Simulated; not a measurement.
WO₃ (ReO3 type) was relaxed and computed twice (plane waves, PAW), once with LDA and once with PBEsol.

```json
[
 {"": "cell", "run 1": "a = b = c = 3.7765 Å, α = β = γ = 90.00°", "run 2": "a = 3.800 Å, b = 3.800 Å, c = 3.800 Å, α = 90.00°, β = 90.00°, γ = 90.00°"},
 {"": "gap (eV)", "run 1": "0.57", "run 2": "0.59"},
 {"": "ΔH_f (eV/atom)", "run 1": "-2.22", "run 2": "-2.13"},
 {"": "B₀ by P(V) fit (GPa)", "run 1": "260", "run 2": "247"},
 {"": "K_Hill (GPa)", "run 1": "261", "run 2": "248"},
 {"": "G_Hill (GPa)", "run 1": "135", "run 2": "132"},
 {"": "ε∞", "run 1": "9.18", "run 2": "9.20"},
 {"": "highest Γ mode, no LO–TO term (cm⁻¹)", "run 1": "590", "run 2": "570"},
 {"": "Θ_D (K)", "run 1": "607", "run 2": "600"}
]
```

Q: Which run used which functional?

A: Run 1 is LDA, run 2 is PBEsol.

Standing as an ambient phase not checked: WO3, ReO3 type. Unstable at this level: WO3, ReO3 type with LDA; WO3, ReO3 type with PBEsol. All cells were relaxed under the symmetry of their starts (and spin orders); stability against distortions was not tested throughout. Named crystals with no word on spin ran without spin polarisation. Scalar-relativistic: spin–orbit coupling is off unless named, which matters more the heavier the elements.

Potentials: the earlier of the program's two PAW sets. The files were generated under PBE; for other functionals the program regenerates the frozen cores, and for LDA and PBEsol the local potential too.

The program is a plane-wave DFT code.

Formation energies count from the lowest solids of the elements computed at the same level, not from gases.
